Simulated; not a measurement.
A starting guess for BeSe:

```
CELL_PARAMETERS angstrom
      0.00000     2.32335     2.32335
      2.32335     0.00000     2.32335
      2.32335     2.32335     0.00000
ATOMIC_POSITIONS crystal
  Se 0.00000 0.00000 0.00000
  Be 0.50000 0.50000 0.50000
```

Task: What pressure does the unnamed program at the PBEsol level (PAW) find here?

Result: 17.5 GPa.

Task: Cell and atoms are relaxed under the start's symmetry. What changes?

Result: The volume grows by 15.2 % and the energy changes by -93 meV/atom; space group Fm-3m. Structure at the end of this first relaxation, on a 9×9×9 k-mesh:
```
CELL_PARAMETERS angstrom
      0.00000     2.43521     2.43521
      2.43521     0.00000     2.43521
      2.43521     2.43521     0.00000
ATOMIC_POSITIONS crystal
  Se 0.00000 0.00000 0.00000
  Be 0.50000 0.50000 0.50000
```

The cell is a constructed one: a structure type filled with these elements; neither database checked (COD, Materials Project) lists it. COD files the formula under space group No. 216, so this cell is another polymorph or a model. Its standing as an ambient phase is unchecked. The cell was relaxed with PBEsol under the symmetry of its start; whether a distortion lowers the energy is not shown.

Potentials: the later of the program's two PAW sets.
